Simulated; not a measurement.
According to PBE (plane waves, PAW), NaInSe₂ in the trigonal phase (R-3m; Na on 3b, In on 3a, Se on 6c) relaxes to a = 4.038 Å, c = 21.171 Å. Na has 6 nearest neighbours from 3.05 Å (octahedral); In has 6 nearest neighbours from 2.80 Å (octahedral); Se has 6 nearest neighbours from 2.80 Å (octahedral). Its formation energy from the elements is -0.80 eV/atom, with no fitted shifts.

It is gapped at this level: 0.98 eV (indirect).

The first step of the workflow began from a Materials Project structure, measured or hypothetical; the Crystallography Open Database files this formula in space group No. 166, but the cells were not matched. Its standing as an ambient phase is unchecked. The cell was relaxed with PBE under the symmetry of its start; whether a distortion lowers the energy is not shown. The references are the lowest solids computed at this level, not always the standard phases. Spin–orbit coupling is left out wherever it is not named.

Potentials: the later of the program's two PAW sets.
